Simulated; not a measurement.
Given:

AlB2:
```
AlB2
1.0
    3.00917     0.00000     0.00000
   -1.50458     2.60601     0.00000
    0.00000     0.00000     3.28022
Al B
1 2
Direct
  0.00000   0.00000   0.00000
  0.66667   0.33333   0.50000
  0.33333   0.66667   0.50000
```

This is the PBE-relaxed structure.

Task: All from PBE (plane waves, PAW), unless another level is named. Give the electronic character.

Result: metallic (no gap).

Task: Give the density of states at the Fermi level.

Result: 0.12 states/eV per atom (mean over ±0.08 eV).

Task: Give the formation energy from the elements (no fitted shifts).

Result: -4.1 kJ/mol of atoms.

Space group P6/mmm. Symmetry was held in the PBE relaxation. The references are the lowest solids computed at this level, not always the standard phases.

Potentials: the later of the program's two PAW sets.
